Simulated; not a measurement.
BN in space group Immm (No. 71; B on 2a, N on 2b) at seven volumes, the unnamed program at the PBE level (PAW), shape and atoms relaxed at each. One row is withheld.

```json
[
 {"V (Å³/atom)": "17.795", "P (GPa)": "0.17", "gap on the k-mesh (eV)": "3.77"},
 {"V (Å³/atom)": "18.381", "P (GPa)": "0.10", "gap on the k-mesh (eV)": "3.79"},
 {"V (Å³/atom)": "18.968", "P (GPa)": "?", "gap on the k-mesh (eV)": "?"},
 {"V (Å³/atom)": "19.555", "P (GPa)": "0.00", "gap on the k-mesh (eV)": "3.83"},
 {"V (Å³/atom)": "20.141", "P (GPa)": "-0.01", "gap on the k-mesh (eV)": "3.84"},
 {"V (Å³/atom)": "20.728", "P (GPa)": "-0.07", "gap on the k-mesh (eV)": "3.85"},
 {"V (Å³/atom)": "21.315", "P (GPa)": "-0.06", "gap on the k-mesh (eV)": "3.86"}
]
```

Fit the shown pressures and predict the withheld one.

P = (3/2)B₀(x^(7/2) − x^(5/2))[1 + (3/4)(B′ − 4)(x − 1)] with x = (V₀/V)^(2/3). Least squares on the six rows gives V₀ = 19.630 Å³/atom, B₀ = 1.2 GPa, B′ = 8.33. At V = 18.968, x = 1.0231 and P = 0.05 GPa. The run itself gave 0.05 GPa.

Do the same for the gap.

A parabola in y = ln(V/V₀) gives E_g = 3.83 + (0.5)y + (-1)y² eV; at y = -0.0343 that is 3.81 eV. The run gave 3.81 eV.

The cell is a constructed one: a structure type filled with these elements; neither database checked (COD, Materials Project) lists it. It is not the phase usual at ambient conditions (space group No. 186, 194, 216). Symmetry was held in the PBE relaxation; its stability against distortions is not shown here.

Potentials: the later of the program's two PAW sets.
